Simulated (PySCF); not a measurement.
BaF2 (SMILES [F][Ba][F]): values from several kinds of calculation

**Molecular properties.** Dipole moment: 6.90 D (CAM-B3LYP/def2-TZVPD, PySCF) [1]. Dipole moment: 6.48 D (PBE/def2-TZVPD, PySCF) [1]. Dipole moment: 6.54 D (PBE/def2-TZVPD, PySCF) [2]. Dipole moment: 7.00 D (ωB97X/def2-TZVPD, PySCF) [2]. Highest occupied level: -9.75 eV (CAM-B3LYP/def2-TZVPD, PySCF) [1]. Highest occupied level: -6.48 eV (PBE/def2-TZVPD, PySCF) [1]. Highest occupied level: -6.46 eV (PBE/def2-TZVPD, PySCF) [2]. Highest occupied level: -10.67 eV (ωB97X/def2-TZVPD, PySCF) [2]. Mean static polarisability: 31.0 bohr³ (CAM-B3LYP/def2-TZVPD, PySCF) [1]. Mean static polarisability: 35.3 bohr³ (PBE/def2-TZVPD, PySCF) [1]. Mean static polarisability: 35.5 bohr³ (PBE/def2-TZVPD, PySCF) [2]. Mean static polarisability: 31.0 bohr³ (ωB97X/def2-TZVPD, PySCF) [2]. Orbital gap: 8.80 eV (CAM-B3LYP/def2-TZVPD, PySCF) [1]. Orbital gap: 4.60 eV (PBE/def2-TZVPD, PySCF) [1]. Orbital gap: 4.55 eV (PBE/def2-TZVPD, PySCF) [2]. Orbital gap: 10.73 eV (ωB97X/def2-TZVPD, PySCF) [2].

[1] gas phase, geometry PBE0-D3(BJ)/def2-TZVP. [2] gas phase, geometry B3LYP-D3(BJ)/def2-TZVP.

Read each number with its level of theory.
